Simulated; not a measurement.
ZrSiO4 in space group I4_1/amd (No. 141; Zr on 4a, Si on 4b, O on 16h) at seven volumes, the unnamed program at the r²SCAN level (PAW), shape and atoms relaxed at each. One row is withheld.

| V (Å³/atom) | P (GPa) | gap on the k-mesh (eV) |
|---|---|---|
| 9.962 | 26.39 | 5.83 |
| 10.291 | 16.07 | 5.63 |
| 10.619 | 7.34 | 5.44 |
| 10.947 | 0.00 | 5.25 |
| 11.276 | -6.10 | 5.06 |
| 11.604 | ? | ? |
| 11.933 | -15.04 | 4.71 |

Q: Fit the shown pressures and predict the withheld one.

A: P = (3/2)B₀(x^(7/2) − x^(5/2))[1 + (3/4)(B′ − 4)(x − 1)] with x = (V₀/V)^(2/3). Least squares on the six rows gives V₀ = 10.949 Å³/atom, B₀ = 219 GPa, B′ = 5.17. At V = 11.604, x = 0.9620 and P = -10.95 GPa. The run itself gave -11.08 GPa.

Q: Do the same for the gap.

A: A parabola in y = ln(V/V₀) gives E_g = 5.25 + (-6.2)y + (0)y² eV; at y = 0.0581 that is 4.89 eV. The run gave 4.89 eV.

The r²SCAN relaxation kept the symmetry of its start; of distortions, only those at the zone centre were tested, and only at 10.947 Å³/atom, so the compressed and stretched cells may be held in this structure by symmetry. The run is not spin-polarised. Spin–orbit coupling is left out wherever it is not named.

Potentials: the later of the program's two PAW sets.
